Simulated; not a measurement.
**SrPrI: balancing the decomposition**

Computed with DFT PBE, scalar-relativistic, plane waves, PAW, and for the lanthanide a 4f-in-core norm-conserving potential. The cells use cutoffs of 420 to 660 eV and Γ-centred k meshes spaced at most about 0.3 Å⁻¹ (about 0.25 or finer for metals, 2π included). No spin polarisation.

Formation energies are uncorrected and refer to the elements' standard structures at the same level.

Temperature and zero-point effects are left out. Spin–orbit coupling, which can matter for I, is left out. The reference form of I is held partly by dispersion forces, which this level lacks.

A trial structure of SrPrI (reached from: EuNiP type (P-6m2); relaxed: space group P-6m2 (No. 187), a = 5.662 Å, c = 4.286 Å) has a formation energy of -0.354 eV/atom. At its composition the lowest mixture among the elements and 4 reference phases computed alike (others may be missing) consists of these:

```csv
phase,source,ΔE_f (eV/atom)
Sr (solid),element,0.000
Pr (solid),element,0.000
SrI2 (Pnma),COD,-1.718
```

Problem. Write the balanced decomposition and find its energy per atom, per formula unit and per mole of formula units.

Solution. Balancing Sr, Pr and I gives 2 SrPrI → Sr + 2 Pr + SrI2. The left side holds 6 atoms, and the products take 1/6 (Sr), 2/6 (Pr) and 3/6 (SrI2) of them. The mixture therefore lies at 1/6 × (0.000) + 2/6 × (0.000) + 3/6 × (-1.718) = -0.859 eV/atom. The reaction energy is -0.859 − (-0.354) = -0.505 eV/atom. Times 3 atoms that is -1.515 eV per SrPrI, and times 96.485 it is -146 kJ per mole of SrPrI. Decomposition is downhill, so the trial structure is unstable against this mixture.

The lanthanide is trivalent by construction, without f bands, f moments or other valences. The reference runs of the other elements, and any phases without the lanthanide, used 420 eV, which shifts energies against them by under 10 meV/atom. The lanthanide's reference is the lowest of its hcp, dhcp and fcc cells.
